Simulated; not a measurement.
A starting guess for CdSe:

```yaml
crystal:
  lattice:
    - [0.00000, 3.08499, 3.08499]
    - [3.08499, 0.00000, 3.08499]
    - [3.08499, 3.08499, 0.00000]
  atoms:
    - { symbol: Se, position: [0.75000, 0.75000, 0.75000] }
    - { symbol: Cd, position: [0.00000, 0.00000, 0.00000] }
```

### Question
What pressure does the unnamed program at the r²SCAN level (PAW) find here?

### Answer
-0.9 GPa.

### Question
Cell and atoms are relaxed under the start's symmetry. What changes?

### Answer
The volume shrinks by 1.7 % and the energy changes by -1 meV/atom; space group F-43m. Structure at the end of this first relaxation, on a coarse k-mesh:
```yaml
crystal:
  lattice:
    - [0.00000, 3.06710, 3.06710]
    - [3.06710, 0.00000, 3.06710]
    - [3.06710, 3.06710, 0.00000]
  atoms:
    - { symbol: Se, position: [0.75000, 0.75000, 0.75000] }
    - { symbol: Cd, position: [0.00000, 0.00000, 0.00000] }
```

The cell was relaxed with r²SCAN under the symmetry of its start.

Potentials: the later of the program's two PAW sets.
